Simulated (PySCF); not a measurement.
**Data sheet of C4H8BN (SMILES CB1C=N[C@H]1C)**

**Molecular properties.** Dipole moment: 1.40 D (M06-2X/def2-TZVP, PySCF) [1]. Dipole moment: 1.17 D (PBE/def2-TZVP, PySCF) [1]. Highest occupied level: -8.12 eV (M06-2X/def2-TZVP, PySCF) [1]. Highest occupied level: -5.57 eV (PBE/def2-TZVP, PySCF) [1]. Mean static polarisability: 65.0 bohr³ (M06-2X/def2-TZVP, PySCF) [1]. Mean static polarisability: 68.3 bohr³ (PBE/def2-TZVP, PySCF) [1]. Orbital gap: 8.00 eV (M06-2X/def2-TZVP, PySCF) [1]. Orbital gap: 3.33 eV (PBE/def2-TZVP, PySCF) [1].

[1] gas phase, geometry PBE0-D3(BJ)/def2-SVP.

Each value carries the errors of the level beside it; levels differ from row to row.
